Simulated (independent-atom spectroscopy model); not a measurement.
# X-ray fluorescence of TlCO₂

Material: TlCO₂, density 6.495 g/cm³ (from a cell in the Crystallography Open Database). Calculated with the Sherman equation for a thick sample under monochromatic light: primary fluorescence only, ideal detector. Only a fixed set of main lines is modelled (Kα, Kβ; from Sc Lℓ, Lη, Lα, Lβ1-4,6,15, Lγ1-3; from Gd Mα and Mβ, which are rough), and Siegbahn partners within 80 eV are merged at their weighted mean. Lines under 1 keV or 0.3 % are left out.

Conditions: 30 keV photons, incidence 30°, take-off 60° from the surface.

| energy (keV) | assignment | relative intensity | depth (μm) |
| --- | --- | --- | --- |
| 2.270 | Tl Mα1,2 | 2.6 | 1.5 |
| 2.362 | Tl Mβ | 1.7 | 1.6 |
| 8.953 | Tl Lℓ | 4.5 | 7.4 |
| 10.172 | Tl Lα2 | 11.2 | 9.4 |
| 10.268 | Tl Lα1 | 100.0 | 9.5 |
| 10.994 | Tl Lη | 1.9 | 11 |
| 11.812 | Tl Lβ6 | 1.8 | 12 |
| 11.931 | Tl Lβ4 | 10.4 | 12 |
| 12.213 | Tl Lβ1 | 84.1 | 13 |
| 12.269 | Tl Lβ2,15 | 28.4 | 13 |
| 12.390 | Tl Lβ3 | 12.3 | 13 |
| 14.291 | Tl Lγ1 | 12.5 | 9.3 |
| 14.625 | Tl Lγ2 | 2.1 | 9.7 |
| 14.738 | Tl Lγ3 | 2.1 | 7.8 |

The depth is the 1/e sampling depth of each line in this geometry.

No peak is listed for C, O: its lines are not excited, lie outside the range or fall under the cut.
